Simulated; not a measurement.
All numbers below come from DFT PBE, scalar-relativistic, plane waves, PAW, and for the lanthanide a 4f-in-core norm-conserving potential. No spin polarisation.

A search for PrInBr4 relaxed 24 candidates briefly (structure types from databases with the species swapped and random cells on Wyckoff sites, of up to 6 atoms) and refined the best few, then tested the leader with random kicks and phonons.

Energies over the elements count from the elements' standard structures at the same level, with no fitted energy shifts. The references include crystalline Br.

Question: Which structure came out lowest?

Answer: Space group Cmmm (No. 65), orthorhombic, a = 10.423 Å, b = 10.926 Å, c = 4.519 Å. Around Pr lie 6 Br at 2.88–2.98 Å; In has 4 Br at 3.24 Å and 2 Br at 3.51 Å; Br on a site of symmetry 2mm is surrounded by 1 Pr at 2.88 Å and 2 In at 3.24 Å; around Br on a site of symmetry m2m lie 2 Pr at 2.98 Å and 1 In at 3.51 Å. It came from a cell built on the sites of a database cell of TiMoO4 (Cmmm). The next of the refined candidates lies 12 meV/atom higher, a margin that mesh noise or the functional's error could turn. Its energy over the elements is −1.466 eV/atom, and it has a gap of 2.41 eV on the mesh. A soft mode of 7i cm⁻¹ leaves its stability open. With its atoms moved at random it came back.

```
CELL_PARAMETERS angstrom
5.21141 -5.46304 0.00000
5.21141 5.46304 0.00000
0.00000 0.00000 4.51879
ATOMIC_POSITIONS crystal
Pr 0.50000 0.50000 0.50000
In 0.00000 0.00000 0.00000
Br 0.22342 0.22342 0.50000
Br 0.77658 0.77658 0.50000
Br 0.67846 0.32154 0.00000
Br 0.32154 0.67846 0.00000
```

It is the lowest that this search found, not a proven ground state; larger cells weren't tried, and a mixture of other phases may lie lower. Kohn–Sham gaps at this level usually fall short of measured ones. The reference form of Br is held partly by dispersion forces, which this level lacks. The runs of the search kept here took about 190 CPU minutes on Arm Neoverse V2, a shared host. Some candidate types were left out of the draw beforehand, so a known form may be missing.

The lanthanide is trivalent by construction, without f bands, f moments or other valences. The reference runs of the other elements, and any phases without the lanthanide, used 420 eV, which shifts energies against them by under 10 meV/atom. The lanthanide's reference is the lowest of its hcp, dhcp and fcc cells.
